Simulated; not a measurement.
BeSe (zinc blende, F-43m), r²SCAN in a plane-wave PAW code: ε∞ = 5.57, cell volume 34.38 Å³. Infrared-active transverse modes:

| ω_TO (cm⁻¹) | oscillator strength S_xx (e²/amu) |
|---|---|
| 496.2 | 0.3269 |

Question: Compute the static dielectric constant.

Answer: Each mode adds (4.921e7/V) S/ω²: 1.90. So ε0 = 7.47.

Question: What LO frequency does the Lyddane–Sachs–Teller relation give?

Answer: ω_LO = ω_TO √(ε0/ε∞) = 575 cm⁻¹.

The r²SCAN relaxation kept the symmetry of its start; phonons on a q-mesh show no instability. Spin–orbit coupling is left out wherever it is not named.

Potentials: the later of the program's two PAW sets.
